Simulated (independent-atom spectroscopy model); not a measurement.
# X-ray reflectivity of Si₃N₄ / BN / TaN / GaN

Simulated: specular X-ray reflectivity by Parratt recursion with Névot-Croce roughness and Henke factors; no beam divergence or background; θ is the grazing angle of incidence, not 2θ. Photon energy 6930.3 eV; layers from the top.

```
layer  density (g/cm³)  thickness (nm)  roughness of its top (nm)
Si₃N₄             2.77            42.2                       0.75
   BN             1.79             1.7                       0.51
  TaN            12.76            3.84                       0.19
  GaN             6.15       substrate                       0.78
```

(θ (°), log₁₀ R): (0.070, 0.00), (0.090, -0.01), (0.110, -0.01), (0.130, -0.01), (0.150, -0.01), (0.170, -0.01), (0.190, -0.02), (0.210, -0.02), (0.230, -0.02), (0.250, -0.03), (0.270, -0.05), (0.290, -0.19), (0.310, -0.26), (0.330, -0.18), (0.350, -0.45), (0.370, -0.22), (0.390, -0.23), (0.410, -0.55), (0.430, -0.73), (0.450, -0.57), (0.470, -0.58), (0.490, -0.80), (0.510, -1.03), (0.530, -0.92), (0.550, -0.82), (0.570, -0.90), (0.590, -1.12), (0.610, -1.26), (0.630, -1.15), (0.650, -1.08), (0.670, -1.16), (0.690, -1.36), (0.710, -1.49), (0.730, -1.41), (0.750, -1.33), (0.770, -1.39), (0.790, -1.57), (0.810, -1.73), (0.830, -1.69), (0.850, -1.61), (0.870, -1.63), (0.890, -1.77), (0.910, -1.97), (0.930, -2.01), (0.950, -1.92), (0.970, -1.89), (0.990, -1.99), (1.010, -2.19), (1.030, -2.33), (1.050, -2.27)

The reflectivity stays below one half from 0.41° on. Away from its ends the grid shows 9 minima deeper than 0.02 in log₁₀ R, and log₁₀ R is -2.3 at 1.05°.
